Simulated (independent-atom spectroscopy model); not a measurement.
## X-ray reflectivity of ZnSe / MgF₂ / Si

Simulated: specular X-ray reflectivity by Parratt recursion with Névot-Croce roughness and Henke factors; no beam divergence or background; θ is the grazing angle of incidence, not 2θ. Photon energy 17479.3 eV; layers from the top.

```
layer  density (g/cm³)  thickness (nm)  roughness of its top (nm)
 ZnSe             4.91            19.4                       0.61
 MgF₂             3.02            11.9                       0.92
   Si             2.33       substrate                       0.62
```

```
θ (°)  log₁₀ R
 0.06    -0.02
 0.07    -0.03
 0.08    -0.04
 0.09    -0.04
  0.1    -0.05
 0.11    -0.07
 0.12    -0.10
 0.13    -0.16
 0.14    -0.30
 0.15    -0.52
 0.16    -0.84
 0.17    -1.33
 0.18    -1.72
 0.19    -1.52
  0.2    -1.39
 0.21    -1.43
 0.22    -1.63
 0.23    -1.94
 0.24    -2.28
 0.25    -2.39
 0.26    -2.35
 0.27    -2.34
 0.28    -2.36
 0.29    -2.37
  0.3    -2.38
 0.31    -2.42
 0.32    -2.55
 0.33    -2.79
 0.34    -3.12
 0.35    -3.28
 0.36    -3.09
 0.37    -2.92
 0.38    -2.87
 0.39    -2.93
  0.4    -3.07
 0.41    -3.25
 0.42    -3.39
 0.43    -3.46
 0.44    -3.52
 0.45    -3.60
```

The reflectivity stays below one half from 0.15° on. Away from its ends the grid shows 3 minima deeper than 0.02 in log₁₀ R, and log₁₀ R is -3.6 at 0.45°.
